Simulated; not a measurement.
Input file for the program:

Input:
```yaml
crystal:
  lattice:
    - [4.1851889067, 0.0, 0.0]
    - [0.0, 4.1851889067, 0.0]
    - [0.0, 0.0, 2.668838445]
  atoms:
    - { symbol: Si, position: [0.0, 0.0, 0.0] }
    - { symbol: Si, position: [0.5, 0.5, 0.5] }
    - { symbol: O, position: [0.3061009901, 0.3061009901, 0.0] }
    - { symbol: O, position: [0.8061009901, 0.1938990099, 0.5] }
    - { symbol: O, position: [0.1938990099, 0.8061009901, 0.5] }
    - { symbol: O, position: [0.6938990099, 0.6938990099, 0.0] }
kpoints:
  mp_grid: { grid: [7, 7, 10] }
  band_path:
    path:
      - [[0.0, 0.0, 0.0], [0.0, 0.5, 0.0], [0.5, 0.5, 0.0], [0.0, 0.0, 0.0], [0.0, 0.0, 0.5], [0.0, 0.5, 0.5], [0.5, 0.5, 0.5], [0.0, 0.0, 0.5]]  # Γ-X-M-Γ-Z-R-A-Z
      - [[0.0, 0.5, 0.0], [0.0, 0.5, 0.5]]  # X-R
      - [[0.5, 0.5, 0.0], [0.5, 0.5, 0.5]]  # M-A
      - [VBM, CBM]
    npoints: 12
hamiltonian:
  xc: r2scan
  pseudopotentials: { kind: paw }
scf:
  n_extra_bands: 12
  convergence: { dr2_threshold: 0.0000000001 }
  occupations: { method: fixed }
checkpoint: { write: static.run }
output:
  forces: true
  stress: true
  eigenvalues: true
  cutoff_correction: 700 eV
  dos:
    e_range: [-15.0, 12.0]
    de: 0.05
    nscf_kmesh: { grid: [10, 10, 16] }
    projected: { site_lists: { cell: [O, Si] } }
```

Output (shortened):

```
Pseudopotential: Si, paw, valence charge 4
Pseudopotential: O, paw, valence charge 6
Functional definition: r2SCAN
Crystal: 6 atoms, lattice volume = 46.747 Å³
Basis set: ecut = 500 eV, 1177 PW (Γ), exchange–correlation on 128×128×80 points (64 copies of the dense FFT grid, shifted against one another)
Bands: 28, of which v1, the nominal top of the filled ones, is band 16 counted from 1 (15 counted from 0)
Symmetry: 16 space group operations
Space group: P42/mnm (ITA 136), of the structure as read, at distance tolerance 3.6e-5 Å
k-points: 60 of 490
SCF iter   1: F=—  HF=-3559.039802 eV  |F-HF|=—  |Δ(HF+E_count)|=         —  Δρ=1.17e-2  dr2=5.84e-2  dr2_τ=5.22e-1  ethr=1.77e-3  ⟨swp⟩=4.8  Hψ=7121  notcnv=0  defer=591
preconditioner: auto → none
SCF iter   2: F=—  HF=-3559.336145 eV  |F-HF|=—  |Δ(HF+E_count)|=   2.96e-1  Δρ=6.38e-3  dr2=7.24e-3  dr2_τ=1.50e-3  ethr=1.82e-4  ⟨swp⟩=3.0  Hψ=3363  notcnv=0  defer=600
SCF iter   3: F=—  HF=-3559.336981 eV  |F-HF|=—  |Δ(HF+E_count)|=   8.36e-4  Δρ=1.89e-3  dr2=6.32e-4  dr2_τ=1.08e-4  ethr=2.26e-5  ⟨swp⟩=3.0  Hψ=2174  notcnv=0  defer=600
SCF iter   4: F=—  HF=-3559.337035 eV  |F-HF|=—  |Δ(HF+E_count)|=   5.44e-5  Δρ=2.17e-4  dr2=1.17e-5  dr2_τ=1.51e-6  ethr=1.97e-6  ⟨swp⟩=2.5  Hψ=2208  notcnv=0  defer=600
SCF iter   5: F=—  HF=-3559.337037 eV  |F-HF|=—  |Δ(HF+E_count)|=   1.81e-6  Δρ=7.99e-5  dr2=2.43e-6  dr2_τ=1.36e-7  ethr=3.65e-8  ⟨swp⟩=2.0  Hψ=2087  notcnv=0  defer=457
SCF iter   6: F=—  HF=-3559.337037 eV  |F-HF|=—  |Δ(HF+E_count)|=   3.35e-7  Δρ=2.08e-5  dr2=1.53e-7  dr2_τ=4.59e-9  ethr=7.60e-9  ⟨swp⟩=2.7  Hψ=2323  notcnv=0  defer=425
SCF iter   7: F=—  HF=-3559.337037 eV  |F-HF|=—  |Δ(HF+E_count)|=   8.38e-9  Δρ=7.82e-7  dr2=1.47e-10  dr2_τ=6.57e-11  ethr=4.77e-10  ⟨swp⟩=2.0  Hψ=2063  notcnv=0  defer=425
SCF iter   8: F=-3559.337037 eV  HF=-3559.337037 eV  |F-HF|=3.64e-12  |Δ(HF+E_count)|=  2.23e-10  Δρ=3.10e-7  dr2=3.03e-11  dr2_τ=1.90e-12  ethr=1.00e-12  ⟨swp⟩=11.1  Hψ=10644  notcnv=0
SCF 1 converged in 8 iterations: F = -3559.337037 eV  dr2 = 3.03e-11
NSCF: frozen V_eff on 40 k-points
NSCF: frozen V_eff on 40 k-points
NSCF: frozen V_eff on 38 k-points
NSCF: frozen V_eff on 6 k-points
NSCF: frozen V_eff on 5 k-points
NSCF: frozen V_eff on 5 k-points
NSCF: frozen V_eff on 5 k-points
NSCF: frozen V_eff on 5 k-points
NSCF: frozen V_eff on 124 k-points
NSCF: frozen V_eff on 189 k-points
SCF converged after 8 iterations
Free energy (F): -3559.337037 eV
Harris-Foulkes:  -3559.337037 eV  (|F-HF|=3.64e-12)
Internal energy: -3559.337037 eV  (E = F + TS)
E sigma→0 (E₀):  -3559.337037 eV
Estimated correction to a cutoff of 700 eV: -0.017004 eV
Fermi energy:    10.117322 eV
--- Per-component energies (eV) ---
  E_band       = 42.576454
  E_kinetic    = 820.125615
  E_local      = -1224.614457  (includes V_loc(G=0)·N_el)
  E_nonlocal   = 231.724191
  E_hartree    = 437.783598
  E_xc         = -404.026907
  E_vxc        = -533.686512  (∫ρ·V_xc dr)
  E_paw        = -1683.068546  (= ΣΔE_a)
  E_vpaw       = -158.448341  (= ΣTr[D̂ρ^β])
  E_aug_tail   = 0.004655  (compensation charges beyond the density's cutoff)
  E_vtau       = 31.904264  (kinetic-family band-sum trace: ∫τ·v_τ [+ j·A + Jᵃ·Aᵃ] dr)
  E_ewald      = -1736.984555
  E_core_change = -0.280630  (= ΣΔE_core)
  E_smearing   =  0.000000  (= −TS)
  E_closure    =  0.000000  (closes the sum)
  Σ components = -3559.337037   (vs F -3559.337037, Δ=0.00e0)
  [band-id]    e_kinetic+e_local+e_nonlocal+2·e_hartree+e_vxc+e_vpaw+e_augmentation_tail+e_vtau = 42.576611   (vs E_band 42.576454, Δ=1.57e-4)
--- Forces (eV/Å), atoms counted from 1 ---
  atom   1  Si     0.00000000     0.00000000     0.00000000
  atom   2  Si     0.00000000     0.00000000     0.00000000
  atom   3  O      0.00000524     0.00000524     0.00000000
  atom   4  O      0.00000524    -0.00000524     0.00000000
  atom   5  O     -0.00000524     0.00000524     0.00000000
  atom   6  O     -0.00000524    -0.00000524     0.00000000
  max |Σ_I F_I| component: 0.0 eV/Å
--- Stress (GPa, compression-positive) ---
        0.001157       0.000000       0.000000
        0.000000       0.001157       0.000000
        0.000000       0.000000       0.000503
  P = ⅓ Tr σ = 0.0009 GPa (0.009 kbar)
--- Band table (eV; the first three rows and the last of 60) ---
  k-point 0: bands = ["-13.3911", "-9.8169", "-9.8169", "-9.5528", "-0.8995", "3.6385", "3.6385", "3.8113", "4.6823", "4.9634", "6.9599", "6.9599", "7.6170", "9.2385", "9.2385", "10.1173", "16.6293", "17.7852", "19.6234", "19.6234", "22.2018", "22.9646", …
  k-point 1: bands = ["-13.2574", "-9.7501", "-9.7501", "-9.5411", "-0.8405", "3.7526", "3.7526", "3.9594", "4.3077", "4.7800", "6.5040", "6.5040", "7.1255", "9.1397", "9.1397", "9.9946", "17.1339", "18.5250", "20.2302", "20.2302", "21.6635", "23.5625", …
  k-point 2: bands = ["-12.8679", "-9.5680", "-9.5680", "-9.5484", "-0.6925", "3.5703", "4.0813", "4.0813", "4.1200", "4.3951", "5.4501", "5.4501", "6.1391", "8.8280", "8.8280", "9.6114", "18.1546", "20.2318", "21.2397", "21.6865", "21.6865", "24.4455", …
  k-point 59: bands = ["-10.4253", "-10.4078", "-9.2690", "-9.2404", "-0.6948", "-0.5824", "1.9306", "1.9706", "4.6728", "5.4741", "5.6085", "6.3368", "8.1888", "8.2542", "8.4379", "8.5705", "18.3753", "18.4031", "22.1687", "22.2418", "22.8752", "23.0448", …
```

Cost: around 70 core-seconds (rough) on shared cores.

Space group P4_2/mnm (rutile). This is a known high-pressure phase of the composition, computed here at zero pressure and temperature. The cell was relaxed with r²SCAN under the symmetry of its start; of distortions, only those at the zone centre were tested.

Potentials: the later of the program's two PAW sets.

The program is a plane-wave DFT code.
